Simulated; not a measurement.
hypothetical Ni (simple cubic)

```xyz
1
Lattice="2.3298 0.0000 0.0000 0.0000 2.3298 0.0000 0.0000 0.0000 2.3298" Properties=species:S:1:pos:R:3 pbc="T T T"
Ni     0.0000     0.0000     0.0000
```

This relaxed cell (volume V₀) is scaled evenly in all directions, its shape held. Symmetry pins the atoms to their sites.

Computed with PBE (plane waves to 420 eV, PAW, scalar-relativistic). k mesh 20×20×20 (Γ-centred), Fermi-Dirac smearing 0.05 eV. Energies are smeared free energies. Stress and pressure are positive under compression. Ni was placed on the given prototype; in this space group it isn't among the measured cells at hand, so it is a hypothetical phase, unless it forms under other conditions; the measured ambient cells at hand have space group No. 225. Ni was relaxed with its symmetry unable to fall. Relaxed Ni ends ferromagnetic. The magnetic order is the one the run started from; other orders were not tried. The zero of ΔE is the relaxed starting cell. The last digit holds for this mesh only.

```
V (Å³/atom)  ΔE (meV/atom)
-----------  -------------
11.888                22.1
12.014                15.0
12.141                 9.4
12.267                 5.2
12.394                 2.2
12.520                 0.5
12.647                 0.0
12.773                 0.5
12.900                 2.1
13.026                 4.6
13.152                 8.0
13.279                12.3
13.405            withheld
```

Q: Fit a third-order Birch-Murnaghan form (E₀, V₀, B₀, B₀′ free) to the given rows and predict ΔE at V = 13.405.

A: Least squares on the 12 given rows: ΔE = E₀ + (9V₀B₀/16)·y²·[2 + (B₀′ − 4)y], y = (V₀/V)^(2/3) − 1, with V₀ = 12.646 Å³/atom, B₀ = 137.6 GPa (160.2 GPa = 1 eV/Å³; the term in eV is multiplied by 1000), B₀′ = 5.09, E₀ = -0.02 meV/atom; root-mean-square residual 0.02 meV/atom. At 13.405 the fit gives 17.4 meV/atom; the calculation gives 17.4 meV/atom, the same to the digits shown. For the pressure the fit gives -6.9 GPa against the computed -6.9 GPa.

(Under strain, the slope of the energy per volume gives the stress and its curvature an elastic modulus.)
